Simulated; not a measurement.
The relaxed structure here is a generated cell of VN: the first start was made by placing the elements on the sites of a structure type, and the end was not matched to a known phase here, so it may be hypothetical. Known forms of VN include space group No. 225.

A relaxed structure of VN. Computed with PBEsol (plane waves to 420 eV, PAW, scalar-relativistic).

```cif
data_NV
_chemical_formula_sum 'N1 V1'
_space_group_name_H-M_alt 'P 1'
_space_group_IT_number 1
_cell_length_a 2.51361
_cell_length_b 2.51361
_cell_length_c 2.51361
_cell_angle_alpha 90.000
_cell_angle_beta 90.000
_cell_angle_gamma 90.000
loop_
_space_group_symop_operation_xyz
  'x, y, z'
loop_
_atom_site_label
_atom_site_type_symbol
_atom_site_fract_x
_atom_site_fract_y
_atom_site_fract_z
_atom_site_occupancy
N1 N 0.00000 0.00000 0.00000 1
V1 V 0.50000 0.50000 0.50000 1
```

Q: Determine the symmetry and give the standard cell with its independent sites.

A: Space group Pm-3m (No. 221); a = b = c = 2.5136 Å, α = β = γ = 90.00°

```
atom  site  symmetry       x       y       z
----  ----  --------  ------  ------  ------
N       1a      m-3m  0.0000  0.0000  0.0000
V       1b      m-3m  0.5000  0.5000  0.5000
```

This is the CsCl type.

Q: Give the shortest distances between elements (the closest pairs, up to four, under 3.6 Å).

A: N–V 2.18 Å; N–N 2.51 Å; V–V 2.51 Å.

```json
{
 "volume_per_atom": "7.94 Å³",
 "band_gap": "no gap (metallic)",
 "Density of states at the Fermi level": "about 0.25 states/eV/atom (0.05 eV Fermi–Dirac broadening, 18×18×18 k-mesh)",
 "magnetic_moment": "zero (the starting moments vanished)"
}
```

No spin polarisation in the result: the starting moments vanished.

The run could not lose the symmetry of its start; a randomly shaken copy of 4 atoms returns to this structure.
